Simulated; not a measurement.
The relaxed structure here is a generated cell of WC: the first start was made by placing the elements on the sites of a structure type, and the end was not matched to a known phase here, so it may be hypothetical. Known forms of WC include space group No. 187.

The end point of a relaxation of WC. All values below come from PBE (plane waves to 420 eV, PAW, scalar-relativistic).

```xyz
8
Lattice="5.4143 0.0000 0.0000 0.0000 3.9729 0.0000 0.0000 0.0000 4.0987" Properties=species:S:1:pos:R:3 pbc="T T T"
W      1.1351     0.9932     0.4188
W      1.5720     2.9797     2.4682
W      4.2791     2.9797     3.6799
W      3.8423     0.9932     1.6305
C      0.6511     0.9932     2.4353
C      2.0560     2.9797     0.3860
C      4.7631     2.9797     1.6634
C      3.3583     0.9932     3.7128
```

Determine the symmetry and give the standard cell with its independent sites.

Space group Pnma (No. 62); a = 5.414 Å, b = 3.973 Å, c = 4.099 Å, α = β = γ = 90.00°

```tsv
atom	site	symmetry	x	y	z
W	4c	.m.	0.2097	0.2500	0.1022
C	4c	.m.	0.1203	0.2500	0.5942
```

Give the shortest distances between elements (the closest pairs, up to four, under 3.6 Å).

C–W 2.07 Å; C–C 2.50 Å; W–W 2.89 Å.

```json
{
 "volume_per_atom": "11.02 Å³",
 "band_gap": "zero (metallic)",
 "Density of states at the Fermi level": "about 0.28 states/eV/atom (0.05 eV Fermi–Dirac broadening, 9×12×11 k-mesh)"
}
```

No spin polarisation in the result.

The run could not lower the symmetry of its start; a shaken copy of this end point relaxes with PBE to P4₂/mcm (No. 132), 0.23 eV/atom lower.
